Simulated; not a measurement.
MoSe$_{2}$:
```yaml
crystal:
  lattice:
    - [3.30775, 0.00000, 0.00000]
    - [-1.65388, 2.86460, 0.00000]
    - [0.00000, 0.00000, 13.16815]
  atoms:
    - { symbol: Mo, position: [0.33333, 0.66667, 0.25000] }
    - { symbol: Mo, position: [0.66667, 0.33333, 0.75000] }
    - { symbol: Se, position: [0.33333, 0.66667, 0.62429] }
    - { symbol: Se, position: [0.66667, 0.33333, 0.12429] }
    - { symbol: Se, position: [0.66667, 0.33333, 0.37571] }
    - { symbol: Se, position: [0.33333, 0.66667, 0.87571] }
```

Relaxed with r²SCAN+D4. Special points in fractions of this cell's reciprocal vectors: Γ (0.000, 0.000, 0.000); M (0.500, 0.000, 0.000); K (0.333, 0.333, 0.000); A (0.000, 0.000, 0.500); L (0.500, 0.000, 0.500); H (0.333, 0.333, 0.500).

Task: List the band energies nearest the valence-band maximum at these points for r²SCAN+D4 (plane waves, PAW).

Result: In eV from the valence-band maximum; about four levels below and three above (degenerate sets whole), none deeper than 8.9 eV; points with the same levels are listed once.

| k | below | above |
|---|---|---|
| Γ | -1.65 -1.65 -1.01 -0.99 0.00 | 2.59 2.59 2.65 2.65 |
| M | -1.29 -1.17 -1.10 -1.09 | 1.61 1.65 1.94 |
| K | -2.52 -2.52 -0.47 -0.32 | 1.17 1.17 1.96 |
| A | -1.67 -1.67 -1.67 -1.67 -0.21 -0.21 | 2.61 2.61 2.61 2.61 |
| L | -1.20 -1.20 -1.12 -1.12 | 1.63 1.63 2.08 2.08 |
| H | -2.65 -2.65 -0.40 -0.40 | 1.17 1.17 2.37 2.37 |

Space group P6_3/mmc. The r²SCAN+D4 relaxation kept the symmetry of its start; of distortions, only those at the zone centre were tested. No spin polarisation was allowed. Spin–orbit coupling is left out wherever it is not named.

Potentials: the later of the program's two PAW sets.
